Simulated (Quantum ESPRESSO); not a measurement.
```xyz
5
Lattice="3.8468 2.2210 3.1783 -3.8468 2.2210 3.1783 0.0000 -4.4419 3.1783" Properties=species:S:1:pos:R:3 pbc="T T T"
Cs     0.0000     0.0000     9.5196
Ge     0.0000     0.0000     4.9155
Cl     0.0000    -2.0075     6.1724
Cl     1.7385     1.0037     6.1724
Cl    -1.7385     1.0037     6.1724
```
The cell comes from the Materials Project (a computed structure). It is CsGeCl3 in R3m; whether this form has been observed was not checked. Stability against distortions was not tested. Forces on the atoms reach 0.36 eV/Å at this level.

A lattice sum over point charges, one formal value an element (Cs +1, Ge +2, Cl -1), with no Sternheimer factor, costs far less than a self-consistent run. Taken along the main axis of each site's self-consistent tensor, it gives:

```json
[
 {"site": "Cs (atom 1)", "V along that axis, point charges (a.u.)": "0.000"},
 {"site": "Ge (atom 2)", "V along that axis, point charges (a.u.)": "0.003"},
 {"site": "Cl (atoms 3, 4, 5)", "V along that axis, point charges (a.u.)": "0.045"}
]
```

Problem. How do the values of a PBE PAW density (pw.x of a modified build of Quantum ESPRESSO, JTH datasets) with the all-electron reconstruction of Petrilli and co-workers compare?

Solution. 
```csv
site,"Vzz, PAW (a.u.)",PAW over point charges
Cs,0.033,–
Ge,-0.595,–
Cl,1.303,29
```
  Cores are frozen. Against all-electron runs on small test molecules, this scheme's |Vzz| missed by −3 to −9 % on Cl. Cs, Ge had no test against all-electron runs. Spin–orbit coupling is left out, a limit on Cs.
